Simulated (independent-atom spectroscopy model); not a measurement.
Simulated ion backscattering from a thin film (Rutherford cross sections with L'Ecuyer screening, mean atomic weights, no energy loss or resonances); ideal resolution, and atoms about as light as the ion give no peak. Conditions: 2 MeV ⁴He ions, scattering angle 160°.

Problem. Which composition gives this spectrum?

```tsv
energy (keV)	relative intensity
1343	5.4
1643	34.9
1732	100.0
```

In this model the signal per atom, relative to the largest, is 0.162 for the peak at 1343, 0.524 for the peak at 1643, 1.00 for the peak at 1732.

A. KAg₃Se₂
B. KAgSe
C. K₂Ag₄Se₃
D. K₂Ag₃Se

Solution. A. Assignments: 1343 K, 1643 Se, 1732 Ag. Intensity over signal per atom gives K 5.4/0.162 ≈ 33, Se 34.9/0.524 ≈ 67, Ag 100.0/1.00 ≈ 100, in the ratio 1 : 2 : 3.
